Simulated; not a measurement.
SrO:
```
CELL_PARAMETERS angstrom
      4.17137     0.00000     0.00000
     -2.08568     3.61251     0.00000
      0.00000     0.00000    31.00000
ATOMIC_POSITIONS crystal
  Sr 0.33333 0.66667 0.45824
  O  0.66667 0.33333 0.46213
  O  0.33333 0.66667 0.53787
  Sr 0.66667 0.33333 0.54176
```
The layer is periodic in x and y and isolated along z.

Relaxed with PBE. Special points in fractions of this cell's reciprocal vectors: Γ (0.000, 0.000, 0.000); M (0.500, 0.000, 0.000); K (0.333, 0.333, 0.000).

Problem. List the band energies nearest the valence-band maximum at these points for PBE with spin–orbit coupling (plane waves, PAW).

Solution. In eV from the valence-band maximum; about four levels below and three above (degenerate sets whole), none deeper than 8.9 eV; … stands for higher levels left out; points with the same levels are listed once.

| k | below | above |
|---|---|---|
| Γ | -0.69 -0.69 -0.69 -0.69 | 1.98 1.98 2.55 2.55 |
| M | -0.37 -0.37 -0.19 -0.19 | … |
| K | -0.38 -0.38 0.00 0.00 | … |

Space group P-3m1. The layer was typed in or built on a layer type; whether it exists free-standing was not checked. The cell was relaxed with PBE under the symmetry of its start; its stability against distortions is not shown here.

Potentials: the later of the program's two PAW sets.
